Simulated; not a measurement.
Hf$_{2}$CF$_{2}$:
```xyz
5
Lattice="3.2745 0.0000 0.0000 -1.6373 2.8358 0.0000 0.0000 0.0000 37.0000" Properties=species:S:1:pos:R:3 pbc="T T F"
F      0.0000     1.8905    15.9479
Hf     1.6373     0.9453    17.2996
C      0.0000     0.0000    18.5000
Hf     0.0000     1.8905    19.7004
F      1.6373     0.9453    21.0521
```
The layer is periodic in x and y and isolated along z.

Relaxed with PBE.

Question: Decompose the optical modes at Γ and say which are infrared and Raman allowed.

Answer: Point group -3m: 2A1g + 2A2u + 2Eg + 2Eu. Infrared: A2u, Eu. Raman: A1g, Eg.

Question: Assign frequencies (DFPT, the unnamed program at the PBE level (PAW)).

Answer: Eg 128, A1g 185, Eg 198, Eu 208, A2u 387, A1g 392, A2u 595, Eu 665 cm⁻¹.

Space group P-3m1 (M2XT2 MXene (fcc sites)-type). The layer was typed in or built on a layer type; whether it exists free-standing was not checked. The cell was relaxed with PBE under the symmetry of its start; its stability against distortions is not shown here. No spin polarisation was allowed. As this level gives no gap, phonon frequencies hold no LO–TO term and depend on the k-mesh and smearing (Fermi–Dirac, 0.1 eV here). Scalar-relativistic: spin–orbit coupling is off unless named, which matters more the heavier the elements.

Potentials: the later of the program's two PAW sets.
